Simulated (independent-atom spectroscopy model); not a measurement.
# CeO₂: microprobe k-ratios

Material: CeO₂, density 7.22 g/cm³ (nominal value). Simulated microprobe data: single-scattering Monte Carlo (8000 tracks, Dirac elastic cross sections, Joy-Luo stopping), k-ratios against notional pure-element standards, absorption on the way out, no fluorescence or Coster-Kronig feeding. H to Be give no line. Absorption of lines under 1 keV comes from tables that are poor there, so their k-ratios are uncertain by tens of per cent; lines near an edge of the matrix are ill-defined too.

Input settings:

```yaml
task: "epma"
elements: ["Ce", "O"]
counts: [1, 2]
density: 7.22   # g/cm^3
beam_energy: 10.0   # keV
take_off_angle: 40   # deg
```

Beam 10 keV at normal incidence, take-off angle 40°.

| line | mass share (%) | k-ratio | k / mass fraction | escaping fraction | mean depth (nm) |
| --- | --- | --- | --- | --- | --- |
| Ce Lα | 81.4 | 0.729 | 0.90 | 0.98 | 85 |
| O Kα | 18.6 | 0.178 | 0.96 | 0.56 | 140 |

Run: 0.45 s of CPU time on 1 thread of Intel(R) Xeon(R) Processor @ 2.60GHz (shared host), peak memory 0.87 GiB. The time includes the standards where they had not yet been cached.
